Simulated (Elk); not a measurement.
## Magneto-optics of VCo (Pm-3m)

```yaml
crystal:
  lattice:
    - [2.89043, 0.00000, 0.00000]
    - [0.00000, 2.89043, 0.00000]
    - [0.00000, 0.00000, 2.89043]
  atoms:
    - { symbol: V, position: [0.00000, 0.00000, 0.00000] }
    - { symbol: Co, position: [0.50000, 0.50000, 0.50000] }
```

The source of the geometry is a structure from the Materials Project; atoms and cell stay fixed.

Functional, mesh and filling: LDA, 12×12×12 k mesh, Fermi–Dirac smearing of 0.08 eV. Elk is version 11.2.3 with local patches, all-electron APW+lo. Site moments are integrated in spheres about the atoms. Seed fields start moments on V1↑, Co2↑.

Spin–orbit coupling is on, with moments along z. The ground state is converged again, to looser thresholds, on a 18×18×18 mesh, where the moments are read and the optical conductivity of independent particles is summed with a Lorentzian width of 0.3 eV and a Drude term of the same width. θ + iε = −σxy/(σxx √(1 + 4πiσxx/ω)) for light along z, polarised along x, and the spin magnetisation along +z, which has the majority spins' angular momentum along −z.

Site moments (μB): V1 0.54, Co2 1.08. Cell moment 1.68 μB. Orbital moments in the spheres (μB, signed like the spin moments): V1 +0.002, Co2 +0.036.

**Question.** Where is the Kerr rotation largest under 7 eV, and what does the spectrum look like?

**Answer.** -0.10° at 2.4 eV.
```
ħω (eV)  rotation θ (°)  ellipticity ε (°)  Re σxx (10¹⁵ s⁻¹)  ω Im σxy (10³⁰ s⁻²)
   0.30          +0.008             -0.003               9.76               -0.012
   0.60          +0.018             +0.001               6.31               -0.021
   0.90          +0.038             +0.018               4.96               -0.036
   1.20          +0.027             +0.070               4.95               -0.058
   1.50          -0.020             +0.078               5.87               -0.066
   1.80          -0.047             +0.071               7.28               -0.058
   2.10          -0.080             +0.058               8.27               +0.044
   2.39          -0.098             +0.016               8.67               +0.218
   2.69          -0.078             -0.020               8.58               +0.257
   2.99          -0.056             -0.023               8.15               +0.200
   3.29          -0.049             -0.029               8.06               +0.189
   3.59          -0.034             -0.032               8.63               +0.165
   3.89          -0.018             -0.032               7.98               +0.071
   4.19          -0.010             -0.012               6.66               +0.026
   4.49          -0.015             -0.011               5.61               +0.034
   4.79          -0.008             -0.004               4.82               +0.017
   5.09          -0.011             +0.010               4.17               +0.042
   5.39          -0.022             +0.012               3.62               +0.065
   5.69          -0.026             +0.019               3.19               +0.074
   5.99          -0.050             +0.020               2.96               +0.104
   6.29          -0.076             -0.010               3.11               +0.121
   6.59          -0.040             -0.054               3.04               +0.019
   6.88          -0.007             -0.038               2.80               -0.022
```

Elk makes no search for lower states. An unnamed-code run of the same cell ends with similar spin moments, but no second code checked the orbital moments or the optical spectrum, which moves with the basis, the empty states and the mesh. None of this fixes the real material's magnetic order: only patterns that fit the cell were computed, at zero temperature, with a functional that can overstate moments.

Timing: the Elk run behind this (2 atoms in its input) took 9.4 min of wall time on 2 threads of Arm Neoverse V2. Launch command: `OMP_NUM_THREADS=2 elk`. The host was shared, so the time is rough.
